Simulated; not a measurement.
SiF4 in space group I-43m (No. 217; Si on 2a, F on 8c) at seven volumes, plane-wave PAW PBE, atoms relaxed at each in a fixed cubic cell. One row is withheld.

```csv
V (Å³/atom),P (GPa),gap on the k-mesh (eV)
17.759,0.35,7.82
18.344,0.20,7.82
18.930,0.14,7.83
19.515,0.01,7.83
20.101,-0.01,7.84
20.686,?,?
21.272,-0.14,7.85
```

### Question
Fit the shown pressures and predict the withheld one.

### Answer
P = (3/2)B₀(x^(7/2) − x^(5/2))[1 + (3/4)(B′ − 4)(x − 1)] with x = (V₀/V)^(2/3). Least squares on the six rows gives V₀ = 19.808 Å³/atom, B₀ = 2.3 GPa, B′ = 5.69. At V = 20.686, x = 0.9715 and P = -0.09 GPa. The run itself gave -0.11 GPa. The shown pressures fall unevenly from row to row, which is numerical scatter in so soft a crystal, so B′ is poorly determined and a miss of this size means nothing physical.

### Question
Do the same for the gap.

### Answer
The gap hardly depends on volume: it rises only from 7.82 to 7.85 eV over the whole range, and the neighbouring rows put the withheld value between 7.84 and 7.85 eV. The run gave 7.84 eV.

The workflow started from an entry of the Crystallography Open Database (COD). The PBE relaxation kept the symmetry of its start; whether a distortion lowers the energy is not shown. The substance is a gas or liquid at ambient conditions. The volume moved by 23 % from the start of the relaxation. A crystal of weakly bound molecules computed without a dispersion correction: the cell and the soft elastic constants depend strongly on that.

Potentials: the later of the program's two PAW sets.
